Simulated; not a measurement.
FeCo (CsCl type)

```xyz
2
Lattice="2.8451 0.0000 0.0000 0.0000 2.8451 0.0000 0.0000 0.0000 2.8451" Properties=species:S:1:pos:R:3 pbc="T T T"
Fe     0.0000     0.0000     0.0000
Co     1.4225     1.4225     1.4225
```

Scan: atom 1 (Fe, nearest neighbour Co at 2.464 Å; its periodic images, 2.8 Å or more away, move with it) is displaced along Cartesian z, direction (0.000, 0.000, 1.000) in Cartesian axes, by s. The other atoms stay.

These are PBE (plane waves to 420 eV, PAW, scalar-relativistic) values and carry that method's errors. k mesh 13×13×13 (Γ-centred), Fermi-Dirac smearing 0.05 eV. The energy includes the smearing's −TS. With partly filled bands, energies and forces of such displacements shift with the k mesh and the smearing. FeCo was relaxed with its symmetry unable to fall. Relaxed FeCo ends ferromagnetic. The magnetic order is the one the run started from; other orders were not tried. The zero of ΔE is the undisplaced structure.

Successive frames, forces in eV/Å:

```
frame        ΔE (eV/cell)                F on Fe1               F on Co2
-----------  ------------  ----------------------  ---------------------
s = 0.392 Å         0.522  (0.000, 0.000, -2.686)  (0.000, 0.000, 2.686)
s = 0.294 Å         0.291  (0.000, 0.000, -2.034)  (0.000, 0.000, 2.034)
s = 0.196 Å         0.126  (0.000, 0.000, -1.317)  (0.000, 0.000, 1.317)
```

Question: What are the energy and the forces in the next frame, s = 0.098 Å?

Answer: ΔE (eV/cell) = 0.031.

```tsv
atom	Fx	Fy	Fz
Fe1	0.000	0.000	-0.635
Co2	0.000	0.000	0.635
```

(For displaced atoms, the force is minus the slope of the energy, and its curvature is a force constant, which sets phonon frequencies.)
